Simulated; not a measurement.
Monolayer Mo2CO2 (M2XT2 MXene (fcc sites)-type, P-3m1 in the vacuum cell, 5 atoms) under equal strain ε along x and y, atoms relaxed, PBE (plane waves, PAW). Strained cells keep size and symmetry, so buckling is not allowed; words on stability below refer to the unstrained layer.

```json
[
 {"ε (%)": "-4", "tension xx (N/m)": "-1.67"},
 {"ε (%)": "-2", "tension xx (N/m)": "-7.90"},
 {"ε (%)": "0", "tension xx (N/m)": "-0.01"},
 {"ε (%)": "2", "tension xx (N/m)": "?"},
 {"ε (%)": "4", "tension xx (N/m)": "12.91"}
]
```

Q: Fit the shown tensions and predict the withheld one.

A: A parabola gives σ = -2.48 + 202.8ε + (4803)ε² N/m, whose slope estimates C11 + C12. At ε = 0.02 that is 3.50 N/m. The run itself gave 7.10 N/m.

The layer was typed in or built on a layer type; whether it exists free-standing was not checked. The PBE relaxation kept the symmetry of its start; whether a distortion lowers the energy is not shown. No spin polarisation was allowed. No Hubbard U is applied.

Potentials: the later of the program's two PAW sets.
